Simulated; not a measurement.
TlBr (NiAs type, P6_3/mmc) under volume change, DFT-PBE with PAW potentials, shape and atoms relaxed at each volume.

| V (Å³/atom) | E − E(relaxed) (meV/atom) | P (GPa) | gap on the k-mesh (eV) |
|---|---|---|---|
| 35.306 | 18.2 | 1.81 | 1.71 |
| 36.470 | 7.7 | 1.11 | 1.77 |
| 37.634 | 1.8 | 0.51 | 1.85 |
| 38.798 | 0.0 | 0.00 | 1.92 |
| 39.962 | 1.6 | -0.43 | 2.00 |
| 41.126 | 6.2 | -0.80 | 2.07 |
| 42.290 | 13.1 | -1.11 | 2.13 |

Task: What does a third-order Birch–Murnaghan fit give for V₀, B₀ and B′?

Result: V₀ = 38.80 Å³/atom, B₀ = 15.6 GPa, B′ = 4.4.

Task: How does the gap respond to pressure near equilibrium?

Result: dE_g/d ln V ≈ 2.4 eV, so dE_g/dP = −(dE_g/d ln V)/B₀ ≈ -150 meV/GPa (for the gap sampled on this mesh).

The cell is a constructed one: a structure type filled with these elements; neither database checked (COD, Materials Project) lists it. COD files the formula under space group No. 221, so this cell is another polymorph or a model. Its standing as an ambient phase is unchecked. Symmetry was held in the PBE relaxation; its stability against distortions is not shown here. No dispersion correction is included. Spin–orbit coupling is left out wherever it is not named.

Potentials: the later of the program's two PAW sets.
